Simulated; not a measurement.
Input file for the program:

Input:
```yaml
crystal:
  lattice:
    - [3.0901826306, 0.0, 0.0]
    - [-1.5450913153, 2.6761766604, 0.0]
    - [0.0, 0.0, 7.563274616]
  atoms:
    - { symbol: Ta, position: [0.3333333333, 0.6666666667, 0.7058219575] }
    - { symbol: Ta, position: [0.3333333333, 0.6666666667, 0.2941780425] }
    - { symbol: Al, position: [0.0, 0.0, 0.0] }
    - { symbol: B, position: [0.0, 0.0, 0.5] }
    - { symbol: B, position: [0.6666666667, 0.3333333333, 0.5] }
kpoints:
  mp_grid: { grid: [15, 15, 6] }
hamiltonian:
  xc: r2scan
  pseudopotentials: { paw: { folder: ./paw }, kind: paw }
scf:
  occupations: { method: gaussian, width: 0.05 }
relax:
  f_tol: 0.002
  max_steps: 60
  cell: { stress_tol: 0.015 }
output: { eigenvalues: true }
```

Output (shortened):

```
Pseudopotential: Ta, paw, valence charge 13
Pseudopotential: Al, paw, valence charge 3
Pseudopotential: B, paw, valence charge 3
Functional definition: r2SCAN
Crystal: 5 atoms, lattice volume = 62.547 Å³
Basis set: ecut = 500 eV, 1587 PW (Γ), exchange–correlation on 96×96×240 points (64 copies of the dense FFT grid, shifted against one another)
Bands: 23, of which v1, the nominal top of the filled ones, is band 18 counted from 1 (17 counted from 0)
Symmetry: 12 space group operations
Space group: P-6m2 (ITA 187), of the structure as read, at distance tolerance 4.0e-5 Å
k-points: 108 of 1350 (time reversal used)
SCF 1 converged in 7 iterations: F = -20747.011951 eV  dr2 = 3.67e-8
relax step   1: F+E_penalty+E_count = -20747.01195115 eV  Δ(F+E_penalty+E_count) = +0.000e0 eV  max|allowed force component| = 2.407e-1 eV/Å  Δτ_max = 0.0000 Å  P = +0.009 GPa  Ω = 62.547 Å³  (7 SCF iters, dr2 threshold 1.00e-7 eV, accepted)
Crystal: 5 atoms, lattice volume = 61.967 Å³
SCF 2 converged in 7 iterations: F = -20747.012023 eV  dr2 = 1.40e-7
relax step   2: F+E_penalty+E_count = -20747.01202321 eV  Δ(F+E_penalty+E_count) = -7.206e-5 eV  max|allowed force component| = 1.425e-1 eV/Å  Δτ_max = 0.0253 Å  P = +0.923 GPa  Ω = 61.967 Å³  energy of the carried Pulay correction = +9.945e-5 eV  (7 SCF …
Crystal: 5 atoms, lattice volume = 62.395 Å³
SCF 3 converged in 10 iterations: F = -20747.015274 eV  dr2 = 1.74e-13
relax step   3: F+E_penalty+E_count = -20747.01527352 eV  Δ(F+E_penalty+E_count) = -3.322e-3 eV  max|allowed force component| = 6.993e-3 eV/Å  Δτ_max = 0.0139 Å  P = -0.154 GPa  Ω = 62.395 Å³  energy of the carried Pulay correction = +2.608e-5 eV  (10 SCF iters, accepted)
Crystal: 5 atoms, lattice volume = 62.347 Å³
SCF 4 converged in 4 iterations: F = -20747.015322 eV  dr2 = 9.53e-8
relax step   4: F+E_penalty+E_count = -20747.01532223 eV  Δ(F+E_penalty+E_count) = -4.871e-5 eV  max|allowed force component| = 4.954e-4 eV/Å  Δτ_max = 0.0002 Å  P = +0.016 GPa  Ω = 62.347 Å³  energy of the carried Pulay correction = +3.418e-5 eV  (4 SCF …
Crystal: 5 atoms, lattice volume = 62.353 Å³
SCF 5 converged in 4 iterations: F = -20747.015322 eV  dr2 = 1.37e-9
relax step   5: F+E_penalty+E_count = -20747.01532224 eV  Δ(F+E_penalty+E_count) = -1.181e-8 eV  max|allowed force component| = 1.580e-4 eV/Å  Δτ_max = 0.0001 Å  P = +0.001 GPa  Ω = 62.353 Å³  energy of the carried Pulay correction = +3.325e-5 eV  (4 SCF …
Crystal: 5 atoms, lattice volume = 62.353 Å³
SCF 6 converged in 5 iterations: F = -20747.015289 eV  dr2 = 1.43e-13
relax step   6: F+E_penalty+E_count = -20747.01528890 eV  Δ(F+E_penalty+E_count) = +3.334e-5 eV  max|allowed force component| = 2.003e-4 eV/Å  Δτ_max = 0.0000 Å  P = +0.001 GPa  Ω = 62.353 Å³  stress off target by 2.28e-3 GPa  SCF on the basis re-selected at …
SCF converged after 5 iterations
Stability not checked: this state was not tested for a lower state beside it, because too few of the mixer's solves of this state at the end of the SCF gave a …
Free energy (F): -20747.015289 eV
Harris-Foulkes:  -20747.015289 eV  (|F-HF|=1.09e-11)
Internal energy: -20747.013240 eV  (E = F + TS)
E sigma→0 (E₀):  -20747.014264 eV
Entropy (-TS):   -0.002049 eV (-0.410 meV/atom)
Fermi energy:    15.785191 eV
--- Per-component energies (eV) ---
  E_band       = -258.533496
  E_kinetic    = 915.791807
  E_local      = -1979.202755  (includes V_loc(G=0)·N_el)
  E_nonlocal   = 3.215132
  E_hartree    = 813.646914
  E_xc         = -712.988405
  E_vxc        = -638.778582  (∫ρ·V_xc dr)
  E_paw        = -17300.395180  (= ΣΔE_a)
  E_vpaw       = -218.038614  (= ΣTr[D̂ρ^β])
  E_aug_tail   = 0.000107  (compensation charges beyond the density's cutoff)
  E_vtau       = 31.185594  (kinetic-family band-sum trace: ∫τ·v_τ [+ j·A + Jᵃ·Aᵃ] dr)
  E_ewald      = -2485.470792
  E_core_change = -1.610068  (= ΣΔE_core)
  E_smearing   = -0.002049  (= −TS)
  E_closure    = 0.000000  (closes the sum)
  Σ components = -20747.015289   (vs F -20747.015289, Δ=0.00e0)
--- Forces (eV/Å), atoms counted from 1 ---
  atom   1  Ta     0.00000000     0.00000000     0.00020033
  atom   2  Ta     0.00000000     0.00000000    -0.00020033
  atom   3  Al     0.00000000     0.00000000     0.00000000
  atom   4  B      0.00000000     0.00000000     0.00000000
  atom   5  B      0.00000000     0.00000000     0.00000000
  max |Σ_I F_I| component: 4.63e-17 eV/Å
--- Stress (GPa, compression-positive) ---
        0.000077       0.000000       0.000000
        0.000000       0.000077       0.000000
        0.000000       0.000000       0.002276
  P = ⅓ Tr σ = 0.0008 GPa (0.008 kbar)
--- Band table (eV; the first three rows and the last of 108) ---
  k-point 0: bands = ["-54.1614", "-54.1513", "-20.3944", "-20.1317", "-19.7228", "-19.7228", "-19.6992", "-19.6992", "1.0889", "6.8053", "6.9376", "11.7560", "11.9890", "11.9890", "13.5233", "15.3007", "15.3007", "15.6975", "15.6975", "17.1209", "18.5392", "18.5392", "18.7720"]
  k-point 1: bands = ["-54.1614", "-54.1513", "-20.3929", "-20.1334", "-19.7227", "-19.7227", "-19.6992", "-19.6992", "1.1041", "6.2526", "7.6060", "11.5177", "11.9899", "11.9899", "13.6187", "15.3155", "15.3155", "15.6891", "15.6891", "17.0233", "18.4774", "18.4774", "18.7912"]
  k-point 2: bands = ["-54.1614", "-54.1513", "-20.3897", "-20.1367", "-19.7227", "-19.7227", "-19.6993", "-19.6993", "1.1351", "5.8396", "8.3202", "11.0074", "11.9915", "11.9915", "13.7777", "15.3461", "15.3461", "15.6725", "15.6725", "16.8416", "18.3577", "18.3577", "18.8299"]
  k-point 107: bands = ["-54.1128", "-54.1031", "-20.2401", "-20.1826", "-20.1791", "-20.1449", "-20.1410", "-20.0189", "5.3360", "5.3373", "7.5880", "11.6510", "11.7412", "11.9876", "12.4534", "13.0438", "13.2022", "14.0948", "17.5119", "19.0583", "19.3744", …
--- Relaxed structure (5 steps of the walk, 4 accepted, 1 SCFs on fresh bases) ---
  F+E_penalty+E_count = -20747.01528890 eV   max|allowed force component| = 2.003e-4 eV/Å   (the final SCF, on the basis selected at the relaxed cell)
  cell:  # Å, volume = 62.3528 Å³
    - [3.0883332055190973, 0.0, 0.0]
    - [-1.5441666027595486, 2.674575011330566, 0.0]
    - [0.0, 0.0, 7.548788451102135]
  atoms:
    - { symbol: Ta, position: [0.33333333333333326, 0.6666666666666665, 0.7076759307065854] }
    - { symbol: Ta, position: [0.33333333333333326, 0.6666666666666665, 0.2923240692934144] }
    - { symbol: Al, position: [-1.480297366145334e-17, -2.368475786026405e-17, 0.0] }
    - { symbol: B, position: [-1.480297366145334e-17, -2.368475786026405e-17, 0.49999999999999994] }
    - { symbol: B, position: [0.6666666666666667, 0.33333333333333326, 0.49999999999999994] }
```

Cost: very roughly 110 core-seconds on shared cores.

The start of the workflow was typed in or built on a structure type; neither database checked (COD, Materials Project) lists it. Whether it is the stable phase at ambient conditions was not checked. The r²SCAN relaxation kept the symmetry of its start; whether a distortion lowers the energy is not shown. No spin polarisation was allowed. Spin–orbit coupling is left out wherever it is not named.

Potentials: the earlier of the program's two PAW sets. The files were generated under PBE; for other functionals the program regenerates the frozen cores, and for LDA and PBEsol the local potential too.

The program is a plane-wave DFT code.
